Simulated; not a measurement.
A scan (energy over volume and axial ratio; atoms clamped) gave these values. Level of theory: PBEsol (plane waves to 420 eV, PAW, scalar-relativistic).

- Shear modulus C′ = (C11 − C12)/2 (fit, atoms clamped) = 10.3 GPa

### Question
Of these crystals, all scanned alike, which one is it?
A. AgBr (rock salt)
B. Rb₂S (anti-fluorite)
C. CoSi₂ (fluorite type, space group Fm-3m)

### Answer
B, Rb₂S (anti-fluorite). The others have, for the shear modulus C′ = (C11 − C12)/2: AgBr 19 GPa, CoSi2 50 GPa

All were relaxed with their symmetry unable to fall. CoSi2 is run without spin polarisation.

(A scan under strain: stresses follow from slopes of the energy per volume, elastic moduli from its curvatures.)
